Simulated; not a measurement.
## CmAs (NiAs-type structure)

Computed with an electronic-structure code (plane waves, PAW, 420 eV cutoff): PBE+U (U_eff = 4 eV on Cm 5f), scalar-relativistic, collinear spin, 8×8×4 k-mesh, Gaussian smearing of 0.05 eV; PAW files: the program's generated set soft_2.

```
Cm As
1.0
     4.17571    0.00000    0.00000
    -2.08785    3.61627    0.00000
     0.00000    0.00000    7.28231
Cm As
2 2
Direct
  0.00000 0.00000 0.00000
  0.00000 0.00000 0.50000
  0.33333 0.66667 0.25000
  0.66667 0.33333 0.75000
```

The start was a prototype's sites filled with these elements. The Crystallography Open Database lists the compound in space group Fm-3m (rock salt), so this is a trial structure.

Magnetic state: ferromagnetic, site spin moments Cm 6.88; As -0.15 μB.

Cell and atoms are those of this level's equilibrium.

Path: Γ–M–K–Γ–A–L–H–A | L–M | H–K, with Γ = (0.000, 0.000, 0.000), M = (0.500, 0.000, 0.000), K = (0.333, 0.333, 0.000), A = (0.000, 0.000, 0.500), L = (0.500, 0.000, 0.500), H = (0.333, 0.333, 0.500) in reciprocal vectors of the calculation's cell.

Is it a metal or an insulator, and if it has a gap, where are the band edges on this path?

A metal: bands cross the Fermi level.

Bands as a text map, energy in eV from the Fermi level (dashes), each leg drawn with the same width, + spin up, o spin down, # both:
```
  3.71 |oooo# ++++++ oo# #oooooo++ oooo    +++++      oooo++ ++ +++   + ooo
  3.43 |  ooo+#ooo###  #o+ o     #oo  o  ++    +oooo  +o    +    oooo###   
  3.14 |ooo#ooooooo###oooooo#ooo#o    oo##oooooo++++ooooo ooooooooo++  ##oo
  2.86 |o#oo##ooooooo######oooo#oo#oooo##ooooooooooo#oo#oooooooooooo#oooo##
  2.57 |oo##ooooooooo#o#oo##oooo####oo##ooooooooooooooooooooooooooooo##oo#o
  2.29 |# +++o ooooo#ooo++   ###ooo+++#ooo       oo o#oo++    ooooooooo##oo
  2.00 | ##oo+     + #+oooo##     +o##o        oo  oo +###  oo       ++  ++
  1.71 |++++  +++++ #  +o   ++++++ o  +oooooooo ++++ oo+  oo  +++++++      
  1.43 |+          o     o   ++   o+   +      ++    +++    o++             
  1.14 |+         o+    + o  +  oo+     +   ++             +o              
  0.86 |++ooo    o+        o ++o +       +++              ++ oo            
  0.57 |oo   oo o+       +  #o#++                           +  oo          
  0.29 | ++    o+         + +   +                            +   oo        
  0.00 |oo++++++-----------+oooo-+----------------------------+++++--------
 -0.29 |oo#o +#o           oooo oo+                           +++oo        
 -0.57 |++o oo +#  o####  +++++#  o+                  o      +ooo++     o##
 -0.86 |  ++   ++oo+    ##oo    +  o####+            #+### +#o   ++    o+  
 -1.14 |  oo# #oo##       ##    o o#   +######o     #  #  ## o###oo   o+   
 -1.43 |ooooo#o## ###o   ##oooooo#+       ### +#o  o  #   ####ooo##  o+    
 -1.71 |+++####o   oo#######+++++ #          ## +##+ #       ++##oo########
 -2.00 |   #  ++#o ##+  #+                     ##ooo#           +++o+      
 -2.29 |       oo####o #+ #        #             +++             oo+o      
 -2.57 |    #o#++++++##+ o          ##          o##o    ##   oooo++########
 -2.86 |    o+           #         #  ##      oo+  +oo##    o++++    +o    
 -3.14 |    +             o             ##ooo#++    ++    oo+         +oo  
 -3.43 |   o #      oooo# +       #       +++             ++oo         ++oo
 -3.71 |  o+  o  ooo++++   o    o#                          ++oo         ++
 -4.00 | o+   +oo ++       +o  o+                             ++ooo        
        Γ      M      K      Γ      A      L      H      AL       MH      K
```

Formal charges Cm³⁺, As³⁻ leave Cm³⁺ with an open 5f⁷ shell. The run still finds no gap: within 0.1 eV of the Fermi level the projected states are 50 % As 4p, 44 % Cm 6d.

Scalar-relativistic only: spin–orbit splittings of the heavy atoms' levels are missing. The run wasn't fully tested for a lower electronic state. Site moments are of spin, integrated over atomic spheres.

The run behind this (4 atoms in its input, 2 SCF iterations) needed 38 s on 2 threads (processor not recorded). The program was a development build.
